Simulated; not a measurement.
An input:

Input:
```yaml
crystal:
  lattice:
    - [1.72394, -5.24198, 0.0]
    - [1.72394, 5.24198, 0.0]
    - [0.0, 0.0, 4.32673]
  atoms:
    - { symbol: Te, position: [0.639, 0.361, 0.25] }
    - { symbol: Pt, position: [0.918, 0.082, 0.25] }
    - { symbol: Te, position: [0.361, 0.639, 0.75] }
    - { symbol: Pt, position: [0.082, 0.918, 0.75] }
kpoints:
  mp_grid: { grid: [7, 7, 6] }
basis: { xc_grid: 2 }
hamiltonian:
  xc: pbe
  pseudopotentials: { kind: paw }
scf:
  occupations: { method: gaussian, width: 0.05 }
relax:
  f_tol: 0.02
  max_steps: 150
  cell: {}
output: { eigenvalues: true }
```

Question: How many symmetry operations and irreducible k-points will the run report?

Answer: 8 operations, 64 of 294 k-points.

Question: With a cutoff of 420 eV, how many plane waves at Γ?

Answer: 1543.

It took about 3 core-minutes (a rough figure) on shared server cores.

Space group Cmcm. The start of the workflow was typed in or built on a structure type; neither database checked (COD, Materials Project) lists it. COD files the formula under space group No. 166, 194. Its standing as an ambient phase is unchecked. Symmetry was held in the PBE relaxation; whether a distortion lowers the energy is not shown. No spin polarisation was allowed. Scalar-relativistic: spin–orbit coupling is off unless named, which matters more the heavier the elements.

Potentials: the later of the program's two PAW sets.

The program is a plane-wave DFT code.
